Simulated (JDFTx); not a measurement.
PdBi(1 0 -1 0) slab cut from bulk PdBi (space group P6_3/mmc, indices of the conventional cell, lattice of the Materials Project entry mp-1008488, not re-optimised): 6 atoms in 5 planes, a 1x1 cell of 24.39 Å² (|a| = 4.281, |b| = 5.698 Å), 4.9 Å between the outermost planes, Bi outermost, slab composition Pd2Bi4, cell height 20.9 Å, 6×4×1 k mesh, Fermi smearing 0.01 Ha, no spin polarisation. Whether this polymorph is the ambient one wasn't checked.

Method: PBE, GBRV ultrasoft potentials, plane waves to 20/100 Ha, in a modified build of JDFTx. Vacuum. The outer atoms relax from bulk positions, keeping the cell's symmetry; the lattice is not PBE's own optimum in this code, and that strain can shift the moves by a few hundredths of an ångström. Input:

```
lattice \
  8.0895775022 0.0000000000 0.0000000000 \
  0.0000000000 10.7672815129 0.0000000000 \
  0.0000000000 0.0000000000 39.4952760047
coords-type Lattice
ion Bi 0.0843530950 0.7500000000 -0.1182551490 1
ion Bi 0.5843530950 0.2500000000 -0.0591275740 0
ion Bi 0.5843530950 0.7500000000 0.0591275740 0
ion Bi 0.0843530950 0.2500000000 0.1182551490 1
ion Pd 0.0843530950 0.5000000000 0.0000000000 0
ion Pd 0.0843530950 0.0000000000 0.0000000000 0
ion-species pseudo/bi_pbe_v1.upf
ion-species pseudo/pd_pbe_v1.4.upf
elec-cutoff 20 100
elec-ex-corr gga-PBE
coulomb-interaction Slab 001
coulomb-truncation-embed 0 0 0
kpoint-folding 6 4 1
elec-smearing Fermi 0.01
lcao-params 10
elec-n-bands 59
electronic-scf nIterations 100 energyDiffThreshold 1e-07
ionic-minimize nIterations 10 energyDiffThreshold 1e-5 knormThreshold 4e-4
dump-name vac.$VAR
dump End State Ecomponents EigStats BandEigs Forces ElecDensity IonicPositions Fillings Kpoints Dtot
```

Q: How far do the free atoms of the upper face move along the normal, and how much energy is released?

A: Bi (atom 4) -0.10 Å (positive: outward). The free energy falls by 0.065 eV per cell, 21 mJ/m².
